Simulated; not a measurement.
Q: CaGaGeH in space group P3m1 (No. 156; Ca on 1b, Ga on 1a, Ge on 1c, H on 1a) is relaxed with plane-wave PAW PBE. What lattice parameters of the conventional cell result?

A: a = 4.153 Å, c = 4.790 Å.

Q: Give the free coordinates with the occupied sites.

A: In one choice of origin and axes:

```csv
atom,site,symmetry,x,y,z
Ca,1b,3m.,0.3333,0.6667,0.9997
Ga,1a,3m.,0.0000,0.0000,0.5646
Ge,1c,3m.,0.6667,0.3333,0.4247
H,1a,3m.,0.0000,0.0000,0.9298
```

Q: Is it a metal or does it have a gap at this level?

A: A gap of 0.46 eV, indirect.

The workflow started from a Materials Project entry (that database holds measured and hypothetical structures alike); the Crystallography Open Database files this formula in space group No. 156, but the cells were not matched. Its standing as an ambient phase is unchecked. The PBE relaxation kept the symmetry of its start; its stability against distortions is not shown here. Spin–orbit coupling is left out wherever it is not named.

Potentials: the later of the program's two PAW sets.
